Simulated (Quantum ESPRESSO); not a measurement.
# How field gradients follow strain in KBr (Fm-3m)

```yaml
crystal:
  lattice:
    - [0.00000, 3.29454, 3.29454]
    - [3.29454, 0.00000, 3.29454]
    - [3.29454, 3.29454, 0.00000]
  atoms:
    - { symbol: K, position: [0.00000, 0.00000, 0.00000] }
    - { symbol: Br, position: [0.50000, 0.50000, 0.50000] }
```
The cell was made here from a computed Materials Project entry: atoms relaxed in the unchanged cell (PBE without dispersion, pw.x of a modified build of Quantum ESPRESSO, symmetry kept). The parent is KBr in Fm-3m. Stability against distortions was not tested.

The last row's change in full: strained by +2 % along the cube axis and by -1 % across it, atoms relaxed (PBE, pw.x of Quantum ESPRESSO); the other rows go along the same path.

Method: field gradients by a PBE PAW density (pw.x of Quantum ESPRESSO, JTH datasets) with the all-electron reconstruction of Petrilli and co-workers, 20 Ha, k-mesh 6×6×6 through Γ. Values are those of the named site's first atom. Cores are frozen. Against all-electron runs on small test molecules, this scheme's |Vzz| missed by +10 % on K, −5 % on Br. Static lattice: thermal averaging is not included.

Unchanged cell: Vzz K (a.u.) = 0.000, Vzz Br (a.u.) = 0.000.

Question: How do these values move along the path (axial strain (%): -2, -1, +1, +2)?

Answer: 
| axial strain (%) | Vzz K (a.u.) | Vzz Br (a.u.) |
|---|---|---|
| -2 | -0.055 | -0.064 |
| -1 | -0.027 | -0.031 |
| 0 | 0.000 | 0.000 |
| +1 | 0.026 | 0.029 |
| +2 | 0.051 | 0.055 |

As single numbers, gradients under 0.02 a.u. lie near what cutoff and mesh leave (some 0.003 a.u. in our sweeps); these rows share cutoff and mesh counts, so their differences are steadier.
